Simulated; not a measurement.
### Question
MgBr₂ (CdI2 type, P-3m1) is relaxed with r²SCAN in a plane-wave PAW code. What lattice parameters of the conventional cell result?

### Answer
a = 3.852 Å, c = 6.528 Å.

### Question
Give the free coordinates with the occupied sites.

### Answer
In one choice of origin and axes:

| atom | site | symmetry | x | y | z |
|---|---|---|---|---|---|
| Mg | 1a | -3m. | 0.0000 | 0.0000 | 0.0000 |
| Br | 2d | 3m. | 0.3333 | 0.6667 | 0.2293 |

### Question
Is it a metal or does it have a gap at this level?

### Answer
A gap of 5.27 eV.

The workflow started from a Materials Project entry (that database holds measured and hypothetical structures alike); the Crystallography Open Database files this formula in space group No. 164, but the cells were not matched. Its standing as an ambient phase is unchecked. Symmetry was held in the r²SCAN relaxation; whether a distortion lowers the energy is not shown. A crystal of weakly bound layers computed without a dispersion correction: the cell and the soft elastic constants depend strongly on that. Scalar-relativistic: spin–orbit coupling is off unless named, which matters more the heavier the elements.

Potentials: the later of the program's two PAW sets.
